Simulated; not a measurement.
GeSe:
```yaml
crystal:
  lattice:
    - [0.00000, 2.77996, 2.77996]
    - [2.77996, 0.00000, 2.77996]
    - [2.77996, 2.77996, 0.00000]
  atoms:
    - { symbol: Ge, position: [0.00000, 0.00000, 0.00000] }
    - { symbol: Se, position: [0.50000, 0.50000, 0.50000] }
```

A property workflow with DFT-PBEsol with PAW potentials, all on one shared machine, so costs are rough. They are CPU times relative to one bare SCF run on the 13×13×13 mesh, and much of their spread comes from the meshes listed.

```
step                                      k-mesh, cutoff  relative cost
--------------------------------------  ----------------  -------------
first relaxation (coarse mesh)             7×7×7, 420 eV              2
final relaxation                           9×9×9, 420 eV            ___
SCF, bands and DOS                      13×13×13, 420 eV            ___
SCF and bands with spin–orbit coupling     9×9×9, 420 eV            ___
HSE06 SCF and levels                       6×6×6, 420 eV             20
elastic tensor (finite strains)         27×27×27, 420 eV            100
phonons at Γ (DFPT)                     13×13×13, 420 eV              9
six volumes for the equation of state   13×13×13, 420 eV              6
```

Estimate the withheld costs.


- SCF, bands and DOS, relative cost: 4
- SCF and bands with spin–orbit coupling, relative cost: 5
- final relaxation, relative cost: 2

What the dearer levels buy for the gap:

| level | k-mesh, cutoff | gap (eV) |
|---|---|---|
| PBEsol | 13×13×13, 420 eV | 0.00 |
| PBEsol + spin–orbit | 9×9×9, 420 eV | 0.00 |
| HSE06 | 6×6×6, 420 eV | 0.01 |

The HSE06 levels come from a coarse mesh, which can miss the band edges, so 0.01 eV doesn't show that HSE06 opens a gap.

Two routes to the bulk modulus. The equation of state gives 66.2 GPa at cost 6; the elastic tensor gives K_Reuss = 66.2 GPa at cost 100, with the shear constants besides. The equation of state is cheaper, in part as the elastic run took a denser mesh. The moduli differ by 0.0 %.

Space group Fm-3m (rock salt). The workflow started from a Materials Project entry (that database holds measured and hypothetical structures alike); the Crystallography Open Database copy checked does not list it. It is not the phase usual at ambient conditions (space group No. 62). The PBEsol relaxation kept the symmetry of its start. At this level the phase is dynamically unstable (imaginary phonons). As this level gives no gap, shear constants depend on the k-mesh and smearing (Fermi–Dirac, 0.1 eV here). As this level gives no gap, phonon frequencies hold no LO–TO term and depend on the k-mesh and smearing (Fermi–Dirac, 0.1 eV here). Spin–orbit coupling is left out wherever it is not named.

Potentials: the earlier of the program's two PAW sets. The files were generated under PBE; for other functionals the program regenerates the frozen cores, and for LDA and PBEsol the local potential too.
